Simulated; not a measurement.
## RaAlGe (space group P-6m2, from a cell of BaAlGe)

Level of theory: DFT, PBEsol, scalar-relativistic, no spin polarisation; plane waves to 600 eV with PAW datasets, Γ-centred 8×8×6 mesh, 0.05 eV Gaussian smearing. The datasets are the program's generated set soft_2.

```xyz
3
Lattice="4.3630 0.0000 0.0000 -2.1815 3.7784 0.0000 0.0000 0.0000 5.3296" Properties=species:S:1:pos:R:3 pbc="T T T"
Al    2.1815    1.2595    2.6648
Ra    0.0000    0.0000    0.0000
Ge    0.0000    2.5190    2.6648
```

This is a trial structure made by placing the elements on a prototype's sites, so it needn't be the stable form.

Task: Which orbitals carry the states at the Fermi level, and how many states are there?

Result: Within 0.1 eV of it: Al 3p 56 %, Ge 4p 25 %, Ra 7s 10 % (shares among the projected shells, which hold 74 % of the states there). The density of states at the Fermi level is about 2.1 states/eV per cell, averaged over 0.3 eV.

Density of states (tetrahedra, averaged over 0.5 eV; states/eV per cell of 3 atoms; energy in eV from the Fermi level; projections on Löwdin-orthogonalised atomic orbitals, summed over sites):

```
    E  total  Ge 4p  Al 3p  Al 3s  Ra 7s  Ge 4s
-5.60   0.70   0.31   0.03   0.30   0.02   0.01
-5.10   1.34   0.58   0.09   0.52   0.03   0.06
-4.60   0.61   0.26   0.06   0.20   0.01   0.05
-4.10   0.42   0.18   0.05   0.12   0.01   0.05
-3.60   0.58   0.25   0.14   0.09   0.04   0.05
-3.10   0.86   0.39   0.28   0.05   0.06   0.04
-2.60   1.80   0.88   0.62   0.07   0.10   0.04
-2.10   1.54   0.81   0.52   0.05   0.06   0.02
-1.60   3.13   1.88   0.85   0.02   0.12   0.01
-1.10   1.02   0.74   0.16   0.00   0.04   0.00
-0.60   0.27   0.03   0.13   0.01   0.03   0.01
-0.10   2.29   0.37   1.09   0.06   0.16   0.04
 0.40   1.35   0.31   0.33   0.08   0.15   0.06
 0.90   1.39   0.28   0.36   0.23   0.05   0.13
 1.40   1.90   0.32   0.44   0.25   0.14   0.14
 1.90   1.54   0.22   0.36   0.13   0.16   0.09
 2.40   1.98   0.21   0.41   0.11   0.29   0.10
 2.90   2.44   0.23   0.40   0.09   0.32   0.10
 3.40   3.02   0.20   0.32   0.07   0.24   0.08
 3.90   3.22   0.21   0.30   0.11   0.13   0.06
```

The calculation's cell holds 37 valence electrons, an odd number. Without magnetic order each band takes two, so one stays part-filled and the crystal must be a metal.

No spin–orbit coupling, a notable omission for heavy elements. Spin polarisation wasn't tried.

Cost: the PBEsol single point behind this (3 atoms in its input) took 24 s (wall time) on 4 threads (processor not recorded). The program was a development build.
